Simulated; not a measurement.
ZnGaNO:
```
CELL_PARAMETERS angstrom
      3.24267     0.00000     0.00000
     -1.62133     2.80823     0.00000
      0.00000     0.00000     5.25816
ATOMIC_POSITIONS crystal
  Ga 0.33333 0.66667 0.02199
  N  0.33333 0.66667 0.37322
  Zn 0.66667 0.33333 0.47196
  O  0.66667 0.33333 0.88598
```

Relaxed with PBEsol. Special points in fractions of this cell's reciprocal vectors: Γ (0.000, 0.000, 0.000); M (0.500, 0.000, 0.000); K (0.333, 0.333, 0.000); A (0.000, 0.000, 0.500); L (0.500, 0.000, 0.500); H (0.333, 0.333, 0.500).

Question: List the band energies nearest the Fermi level at these points for plane-wave PAW PBEsol.

Answer: In eV from the Fermi level; about four levels below and three above (degenerate sets whole), none deeper than 8.9 eV; points with the same levels are listed once.

| k | below | above |
|---|---|---|
| Γ | -4.64 -4.64 -2.03 -1.60 | 0.14 0.14 3.66 |
| M | -5.27 -5.02 -2.96 -1.40 | 2.34 3.80 5.68 |
| K | -5.06 -4.63 -3.18 -3.03 | 3.82 3.85 6.76 |
| A | -5.20 -4.56 -4.56 -4.25 | 0.09 0.09 0.49 |
| L | -5.24 -3.49 -2.76 -1.58 | 1.87 3.81 5.29 |
| H | -5.23 -3.66 -3.01 -2.56 | 4.13 4.46 4.55 |

Space group P3m1. The start of the workflow was typed in or built on a structure type; the Crystallography Open Database copy checked does not list it. Whether it is the stable phase at ambient conditions was not checked. The cell was relaxed with PBEsol under the symmetry of its start; of distortions, only those at the zone centre were tested. Scalar-relativistic: spin–orbit coupling is off unless named, which matters more the heavier the elements.

Potentials: the earlier of the program's two PAW sets. The files were generated under PBE; for other functionals the program regenerates the frozen cores, and for LDA and PBEsol the local potential too.
